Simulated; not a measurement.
Input:

Input:
```yaml
crystal:
  lattice:
    - [1.4842117612, 0.8569100599, 4.8062914271]
    - [-1.4842117612, 0.8569100599, 4.8062914271]
    - [0.0, -1.7138201197, 4.8062914271]
  atoms:
    - { symbol: Mg, position: [0.0, 0.0, 0.0] }
    - { symbol: Zn, position: [0.5, 0.5, 0.5] }
    - { symbol: O, position: [0.2520480244, 0.2520480244, 0.2520480244] }
    - { symbol: O, position: [0.7479519756, 0.7479519756, 0.7479519756] }
kpoints:
  mp_grid: { grid: [11, 11, 11] }
  band_path:
    path:
      - [[0.0, 0.0, 0.0], [0.5, 0.5, 0.5], [0.8121419639, 0.1878580361, 0.5]]  # Γ-T-H_2
      - [[0.5, -0.1878580361, 0.1878580361], [0.5, 0.0, 0.0], [0.0, 0.0, 0.0], [0.343929018, -0.343929018, 0.0]]  # H_0-L-Γ-S_0
      - [[0.656070982, 0.0, 0.343929018], [0.5, 0.0, 0.5], [0.0, 0.0, 0.0]]  # S_2-F-Γ
      - [VBM, CBM]
    npoints: 16
basis: { xc_grid: 2 }
hamiltonian:
  xc: lda
  pseudopotentials: { kind: paw }
scf:
  n_extra_bands: 8
  convergence: { dr2_threshold: 0.0000000001 }
  occupations: { method: fixed }
checkpoint: { write: static.run }
output:
  forces: true
  stress: true
  eigenvalues: true
  cutoff_correction: 700 eV
  dos:
    e_range: [-15.0, 12.0]
    de: 0.05
    nscf_kmesh: { grid: [16, 16, 16] }
    projected: { site_lists: { cell: [Mg, O, Zn] } }
```

Output (shortened):

```
basis.fft_grid_basis auto: the FFT boxes are laid along the combinations [[1, 0, -1], [0, 1, -1], [0, 0, 1]] of the cell's own vectors, 2.968, 2.968 and 5.103 …
Pseudopotential: Mg, paw, valence charge 10
Pseudopotential: Zn, paw, valence charge 12
Pseudopotential: O, paw, valence charge 6
Functional definition: SPW92
Crystal: 4 atoms, lattice volume = 36.677 Å³
Basis set: ecut = 420 eV, 695 PW (Γ), FFT grids on a1−a3, a2−a3, a3, exchange–correlation on 40×40×72 points (8 copies of the dense FFT grid, shifted against one another)
Bands: 25, of which v1, the nominal top of the filled ones, is band 17 counted from 1 (16 counted from 0)
Symmetry: 12 space group operations
Space group: R-3m (ITA 166), of the structure as read, at distance tolerance 3.3e-5 Å
k-points: 146 of 1331
SCF iter   1: F=—  HF=-6261.865776 eV  |F-HF|=—  |Δ(HF+E_count)|=         —  Δρ=1.93e-2  dr2=1.10e-1  ethr=1.77e-3  ⟨swp⟩=4.9  Hψ=15103  notcnv=0  defer=866
preconditioner: auto → none
SCF iter   2: F=—  HF=-6261.836638 eV  |F-HF|=—  |Δ(HF+E_count)|=   2.91e-2  Δρ=1.03e-2  dr2=2.31e-2  ethr=3.24e-4  ⟨swp⟩=2.3  Hψ=6931  notcnv=0  defer=874
SCF iter   3: F=—  HF=-6261.829349 eV  |F-HF|=—  |Δ(HF+E_count)|=   7.29e-3  Δρ=1.91e-3  dr2=7.35e-4  ethr=6.78e-5  ⟨swp⟩=2.0  Hψ=5303  notcnv=0  defer=876
SCF iter   4: F=—  HF=-6261.828995 eV  |F-HF|=—  |Δ(HF+E_count)|=   3.53e-4  Δρ=1.06e-3  dr2=2.01e-4  ethr=2.16e-6  ⟨swp⟩=2.0  Hψ=6121  notcnv=0  defer=876
SCF iter   5: F=—  HF=-6261.828910 eV  |F-HF|=—  |Δ(HF+E_count)|=   8.56e-5  Δρ=1.85e-4  dr2=4.84e-6  ethr=5.92e-7  ⟨swp⟩=2.0  Hψ=4955  notcnv=0  defer=630
SCF iter   6: F=—  HF=-6261.828908 eV  |F-HF|=—  |Δ(HF+E_count)|=   2.35e-6  Δρ=2.35e-5  dr2=2.71e-7  ethr=1.42e-8  ⟨swp⟩=2.0  Hψ=5829  notcnv=0  defer=303
SCF iter   7: F=—  HF=-6261.828908 eV  |F-HF|=—  |Δ(HF+E_count)|=   1.66e-7  Δρ=1.01e-5  dr2=1.19e-8  ethr=7.96e-10  ⟨swp⟩=2.3  Hψ=4955  notcnv=0  defer=303
SCF iter   8: F=—  HF=-6261.828908 eV  |F-HF|=—  |Δ(HF+E_count)|=   3.33e-9  Δρ=1.96e-6  dr2=5.99e-10  ethr=3.50e-11  ⟨swp⟩=2.8  Hψ=5601  notcnv=0  defer=303
SCF iter   9: F=-6261.828908 eV  HF=-6261.828908 eV  |F-HF|=6.37e-12  |Δ(HF+E_count)|=  5.20e-10  Δρ=2.10e-7  dr2=6.66e-12  ethr=1.00e-12  ⟨swp⟩=8.9  Hψ=18294  notcnv=0
SCF 1 converged in 9 iterations: F = -6261.828908 eV  dr2 = 6.66e-12
NSCF: frozen V_eff on 32 k-points
NSCF: frozen V_eff on 32 k-points
NSCF: frozen V_eff on 32 k-points
NSCF: frozen V_eff on 32 k-points
NSCF: frozen V_eff on 9 k-points
NSCF: frozen V_eff on 15 k-points
NSCF: frozen V_eff on 28 k-points
NSCF: frozen V_eff on 14 k-points
NSCF: frozen V_eff on 3 k-points
NSCF: frozen V_eff on 3 k-points
NSCF: frozen V_eff on 132 k-points
NSCF: frozen V_eff on 417 k-points
SCF converged after 9 iterations
Free energy (F): -6261.828908 eV
Harris-Foulkes:  -6261.828908 eV  (|F-HF|=6.37e-12)
Internal energy: -6261.828908 eV  (E = F + TS)
E sigma→0 (E₀):  -6261.828908 eV
Estimated correction to a cutoff of 700 eV: -0.021459 eV
Fermi energy:    9.395627 eV
--- Per-component energies (eV) ---
  E_band       = -203.123586
  E_kinetic    = 562.914731
  E_local      = -3259.639739  (includes V_loc(G=0)·N_el)
  E_nonlocal   = 819.977741
  E_hartree    = 1232.151753
  E_xc         = -311.612019
  E_vxc        = -280.632481  (∫ρ·V_xc dr)
  E_paw        = -2327.864748  (= ΣΔE_a)
  E_vpaw       = -510.051873  (= ΣTr[D̂ρ^β])
  E_aug_tail   = 0.004621  (compensation charges beyond the density's cutoff)
  E_ewald      = -2979.662711
  E_core_change = 1.901464  (= ΣΔE_core)
  E_smearing   =  0.000000  (= −TS)
  E_closure    =  0.000000  (closes the sum)
  Σ components = -6261.828908   (vs F -6261.828908, Δ=0.00e0)
  [band-id]    e_kinetic+e_local+e_nonlocal+2·e_hartree+e_vxc+e_vpaw+e_augmentation_tail = -203.123495   (vs E_band -203.123586, Δ=9.08e-5)
--- Forces (eV/Å), atoms counted from 1 ---
  atom   1  Mg     0.00000000     0.00000000     0.00000000
  atom   2  Zn     0.00000000     0.00000000     0.00000000
  atom   3  O      0.00000000     0.00000000     0.00001659
  atom   4  O      0.00000000     0.00000000    -0.00001659
  max |Σ_I F_I| component: 0.0 eV/Å
--- Stress (GPa, compression-positive) ---
       -0.010195       0.000000       0.000000
        0.000000      -0.010195       0.000000
        0.000000       0.000000       0.024372
  P = ⅓ Tr σ = 0.0013 GPa (0.013 kbar)
--- Band table (eV; the first three rows and the last of 146) ---
  k-point 0: bands = ["-62.5602", "-30.0157", "-29.9673", "-29.9673", "-8.6252", "-7.0571", "2.7730", "4.3307", "4.3307", "5.0874", "5.0874", "5.6831", "8.5833", "8.5833", "8.6302", "9.0511", "9.0511", "12.2791", "15.9689", "20.9799", "23.6727", "23.6727", …
  k-point 1: bands = ["-62.5597", "-30.0146", "-29.9730", "-29.9685", "-8.5319", "-7.0354", "2.9062", "4.3025", "4.3615", "5.0451", "5.0653", "5.6707", "8.0305", "8.3450", "8.5273", "9.0034", "9.0262", "12.8510", "16.4127", "20.8608", "22.8052", "23.8088", …
  k-point 2: bands = ["-62.5582", "-30.0115", "-29.9883", "-29.9720", "-8.2693", "-6.9768", "3.2621", "4.2525", "4.4278", "4.8604", "5.0326", "5.6182", "7.1587", "7.5593", "8.3418", "8.9084", "8.9455", "14.0022", "17.4456", "20.4493", "21.4931", "23.0012", …
  k-point 145: bands = ["-62.5597", "-30.0149", "-29.9730", "-29.9686", "-7.8947", "-7.8172", "3.9737", "4.2162", "4.4026", "5.0344", "5.0681", "6.0485", "6.2401", "8.1185", "8.1380", "9.0324", "9.3481", "14.7721", "15.8695", "21.4149", "21.8648", "23.3117", …
```

Cost: about 20 core-seconds (a rough figure) on shared cores.

The first step of the workflow began from a Materials Project structure, measured or hypothetical; the Crystallography Open Database copy checked does not list it. With Mg and Zn taken as one species the cell has the higher symmetry Fm-3m, so it may be an ordered model of a mixed-site phase. Whether it is the stable phase at ambient conditions was not checked. The cell was relaxed with LDA under the symmetry of its start; of distortions, only those at the zone centre were tested.

Potentials: the later of the program's two PAW sets.

The program is a plane-wave DFT code.
